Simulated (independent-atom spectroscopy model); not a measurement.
# LaCo₂AsN: ion backscattering

Material: LaCo₂AsN, density 7.913 g/cm³ (from a DFT-relaxed cell). Calculated for a thin film: kinematic factor at the mean atomic weight, Rutherford cross section in the laboratory frame with L'Ecuyer screening, area = atoms × cross section. Energy loss, isotope splitting and nuclear resonances are left out, resolution is ideal, and atoms about as light as the ion give no peak.

Conditions: 1 MeV ⁴He ions, scattering angle 170°.

| energy (keV) | assignment | relative intensity | kinematic factor | cross section (b/sr) |
| --- | --- | --- | --- | --- |
| 311 | N | 1.3 | 0.3113 | 0.218 |
| 763 | Co | 45.2 | 0.7634 | 3.77 |
| 809 | As | 33.8 | 0.8087 | 5.64 |
| 892 | La | 100.0 | 0.8919 | 16.7 |

**Question.** How do the shares of the listed intensity compare with the atomic fractions?

**Answer.** La: 55.5 % of the intensity, 20.0 % of the atoms; Co: 25.1 % of the intensity, 40.0 % of the atoms; As: 18.7 % of the intensity, 20.0 % of the atoms; N: 0.7 % of the intensity, 20.0 % of the atoms. The Rutherford cross section grows roughly as Z².
